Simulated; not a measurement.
SnO:
```yaml
crystal:
  lattice:
    - [2.24986, -2.49796, 0.00000]
    - [2.24986, 2.49796, 0.00000]
    - [0.00000, 0.00000, 11.77455]
  atoms:
    - { symbol: Sn, position: [0.06150, 0.93850, 0.99722] }
    - { symbol: Sn, position: [0.93850, 0.06150, 0.49722] }
    - { symbol: Sn, position: [0.43862, 0.56138, 0.23201] }
    - { symbol: Sn, position: [0.56138, 0.43862, 0.73201] }
    - { symbol: O, position: [0.47826, 0.52174, 0.05173] }
    - { symbol: O, position: [0.52174, 0.47826, 0.55173] }
    - { symbol: O, position: [0.02190, 0.97810, 0.17750] }
    - { symbol: O, position: [0.97810, 0.02190, 0.67750] }
```

Relaxed with LDA. Special points in fractions of this cell's reciprocal vectors: Γ (0.000, 0.000, 0.000); Y (-0.500, 0.500, 0.000); C0 (-0.453, 0.547, 0.000); Σ0 (0.453, 0.453, 0.000); Z (0.000, 0.000, 0.500); A0 (0.453, 0.453, 0.500); E0 (-0.453, 0.547, 0.500); T (-0.500, 0.500, 0.500); S (0.000, 0.500, 0.000); R (0.000, 0.500, 0.500).

Problem. List the band energies nearest the valence-band maximum at these points for the unnamed program at the LDA level (PAW).

Solution. In eV from the valence-band maximum; about four levels below and three above (degenerate sets whole), none deeper than 8.9 eV; points with the same levels are listed once.

| k | below | above |
|---|---|---|
| Γ | -2.70 -2.65 -1.79 0.00 | 2.87 2.94 5.05 |
| Y | -2.11 -1.39 -1.22 -1.06 | 1.85 2.33 3.04 |
| C0 | -1.89 -1.51 -1.10 -1.09 | 1.88 2.37 2.66 |
| Z | -2.65 -2.65 -0.74 -0.74 | 2.84 2.84 5.32 5.32 |
| A0 | -1.56 -1.56 -1.25 -1.25 | 2.02 2.02 3.06 3.06 |
| T | -1.73 -1.73 -1.17 -1.17 | 2.01 2.01 3.13 3.13 |
| S | -1.38 -1.38 -0.90 -0.90 | 2.00 2.00 2.18 2.18 |
| R | -1.20 -1.20 -1.01 -1.01 | 1.99 1.99 2.18 2.18 |

Space group Cmce. The workflow started from a Materials Project entry (that database holds measured and hypothetical structures alike); the Crystallography Open Database copy checked does not list it. It is not the phase usual at ambient conditions (space group No. 129). The LDA relaxation kept the symmetry of its start; whether a distortion lowers the energy is not shown. A crystal of weakly bound layers computed without a dispersion correction: the cell and the soft elastic constants depend strongly on that. Point labels and valley counts follow the cell and symmetry of the run, lower than the named group. Spin–orbit coupling is left out wherever it is not named.

Potentials: the later of the program's two PAW sets.
